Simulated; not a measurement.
# (C,Si) mixing in the structure of Ta$_{2}$C

The calculation used DFT PBEsol, scalar-relativistic, plane waves, PAW. Settings: 420 eV cutoff, 8×6×6 k-mesh, Gaussian smearing of 0.10 eV, no spin polarisation.

The relaxed crystal:

```
CELL_PARAMETERS angstrom
0.00000 0.00000 -4.91562
-4.64510 -2.68185 0.00000
0.00000 5.36370 0.00000
ATOMIC_POSITIONS crystal
Ta 0.74667 0.66667 0.66667
Ta 0.74667 0.00000 0.33333
Ta 0.74667 0.33333 0.00000
Ta 0.25333 0.33333 0.33333
Ta 0.25333 0.66667 0.00000
Ta 0.25333 0.00000 0.66667
C 0.00000 0.66667 0.33333
C 0.00000 0.00000 0.00000
C 0.00000 0.33333 0.66667
```

Si takes some of the 3 C sites (atoms counted from 1 in the order above); cell and atoms are relaxed within the symmetry of each ordered start. The mixing energy is per mixed site over the two end members in this structure and cell, which needn't be the stable phases, so a gain doesn't show that the mixture is stable. These are small ordered cells, not random alloys.

Spin–orbit coupling is left out, which can shift energies with elements as heavy as these.

| x(Si) | sites with Si | ΔH_mix (meV/site) | V (Å³/atom) | excess V (%) | space group |
| --- | --- | --- | --- | --- | --- |
| 0.000 | none | 0.0 | 13.61 | 0.00 | P-3m1 (164) |
| 0.333 | 7 | ? | ? | ? | ? |
| 0.667 | 7 8 | ? | ? | ? | ? |
| 1.000 | all | 0.0 | 17.16 | 0.00 | P-3m1 (164) |

(1) Fill in the row with Si on sites 7 8.

(2) Fill in the row with Si on sites 7.

## Answers

(1) ΔH_mix 514.8 meV/site; V 16.25 Å³/atom; excess V 1.72 %; space group P-31m (162).

(2) ΔH_mix 478.1 meV/site; V 14.94 Å³/atom; excess V 1.02 %; space group P-31m (162).

Cost: 4 runs of about 3.5 core-minutes in all, on Intel Xeon 6975P-C (Granite Rapids) (shared hosts).